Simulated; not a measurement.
## TiInCuH4 and its competing phases

Level of theory: DFT PBE, scalar-relativistic, plane waves, PAW. Settings: cutoff 420 eV, Γ-centred meshes spaced at most about 0.3 Å⁻¹, and about 0.25 Å⁻¹ or finer for metals (2π included), Gaussian smearing. No spin polarisation.

The zero of energy is the elements' standard structures at the same level (H₂ as a molecule); no fitted shifts are applied.

All energies are static (0 K, no zero-point motion). With hydrogen, zero-point motion can shift formation energies by some tens of meV/atom.

The competitors are the elements and 27 reference phases of this chemical system (from databases or known types, among them CuH, In2Cu, In3Cu, In3Cu7, In7Cu10, InCu, InCu2, InCu3), relaxed at the same level; some compounds that the Crystallography Open Database lists (In4Cu9) aren't among them, so the margin is a lower bound.

The candidate was reached from: random cell.

```cif
data_structure
_symmetry_space_group_name_H-M 'P4mm'
_symmetry_Int_Tables_number 99
_cell_length_a 3.1692
_cell_length_b 3.1692
_cell_length_c 8.6388
_cell_angle_alpha 90.000
_cell_angle_beta 90.000
_cell_angle_gamma 90.000
_cell_volume 86.77
loop_
_atom_site_label
_atom_site_type_symbol
_atom_site_symmetry_multiplicity
_atom_site_Wyckoff_symbol
_atom_site_fract_x
_atom_site_fract_y
_atom_site_fract_z
_atom_site_occupancy
Ti1 Ti 1 a 0.00000 0.00000 0.23660 1
In1 In 1 a 0.00000 0.00000 0.90833 1
Cu1 Cu 1 a 0.00000 0.00000 0.59510 1
H1 H 2 c 0.50000 0.00000 0.60537 1
H2 H 2 c 0.50000 0.00000 0.33251 1
```

Task: Where does it stand against these competitors?

Result: Not stable. Its formation energy is 0.296 eV/atom. The lowest competing mixture at this composition is this:

```json
{"phase": "In", "space group": "-", "source": "element", "share of atoms": "0.0429", "ΔE_f (eV/atom)": "-0.0017"}
{"phase": "H₂ gas", "space group": "-", "source": "element", "share of atoms": "0.2857", "ΔE_f (eV/atom)": "0.000"}
{"phase": "In7Cu10", "space group": "C2/m (No. 12)", "source": "Materials Project", "share of atoms": "0.2429", "ΔE_f (eV/atom)": "-0.012"}
{"phase": "TiH2", "space group": "I4/mmm (No. 139)", "source": "Materials Project", "share of atoms": "0.4286", "ΔE_f (eV/atom)": "-0.494"}
```

The lowest database cell of In (-0.0017) lies slightly below the reference, hence the non-zero entry.

The mixture lies at -0.215 eV/atom, and the candidate lies at least 0.51 eV/atom above it. The candidate matches no cell in the subsets of the Crystallography Open Database and the Materials Project at hand. Such a cell could exist only far from equilibrium.
